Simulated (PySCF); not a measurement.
A molecule has these computed properties:

```
Property                                                                                           Value
--------------------------------------------------------------------------------------------  ----------
mean static polarisability (PBE/def2-TZVP, PySCF; gas phase, geometry PBE0-D3(BJ)/def2-SVP)   93.9 bohr³
orbital gap (PBE0/def2-TZVP, PySCF; gas phase, geometry PBE0-D3(BJ)/def2-SVP)                    6.72 eV
dipole moment (PBE/def2-TZVP, PySCF; gas phase, geometry PBE0-D3(BJ)/def2-SVP)                    1.49 D
highest occupied level (PBE/def2-TZVP, PySCF; gas phase, geometry PBE0-D3(BJ)/def2-SVP)         -6.79 eV
orbital gap (PBE/def2-TZVP, PySCF; gas phase, geometry PBE0-D3(BJ)/def2-SVP)                     4.46 eV
dipole moment (PBE0/def2-TZVP, PySCF; gas phase, geometry PBE0-D3(BJ)/def2-SVP)                   1.53 D
highest occupied level (PBE0/def2-TZVP, PySCF; gas phase, geometry PBE0-D3(BJ)/def2-SVP)        -8.15 eV
mean static polarisability (PBE0/def2-TZVP, PySCF; gas phase, geometry PBE0-D3(BJ)/def2-SVP)  89.7 bohr³
```

Question: Which substance is it?
(A) CH6F2Si3 (SMILES F[Si@@H]1C[Si@H](F)[SiH2]1)
(B) C2H6Cl2Hf (SMILES [CH3][Hf]([CH3])([Cl])[Cl])
(C) C5H5Cl (SMILES C=C=C/C=C/Cl)
(D) CH3F5Si2 (SMILES F[SiH](F)C[Si](F)(F)F)

Answer: B, C2H6Cl2Hf (SMILES [CH3][Hf]([CH3])([Cl])[Cl]). The others differ: CH3F5Si2 (SMILES F[SiH](F)C[Si](F)(F)F) has orbital gap 7.90 eV (PBE/def2-TZVP, PySCF; gas phase, geometry B3LYP-D3(BJ)/def2-SVP) and highest occupied level -8.55 eV (PBE/def2-TZVP, PySCF; gas phase, geometry B3LYP-D3(BJ)/def2-SVP); C5H5Cl (SMILES C=C=C/C=C/Cl) has orbital gap 3.36 eV (PBE/def2-TZVP, PySCF; gas phase, geometry r2SCAN-D4/def2-SVP) and highest occupied level -5.53 eV (PBE/def2-TZVP, PySCF; gas phase, geometry r2SCAN-D4/def2-SVP); CH6F2Si3 (SMILES F[Si@@H]1C[Si@H](F)[SiH2]1) has dipole moment 2.74 D (PBE0/def2-TZVP, PySCF) and dipole moment 2.54 D (PBE/def2-TZVP, PySCF).
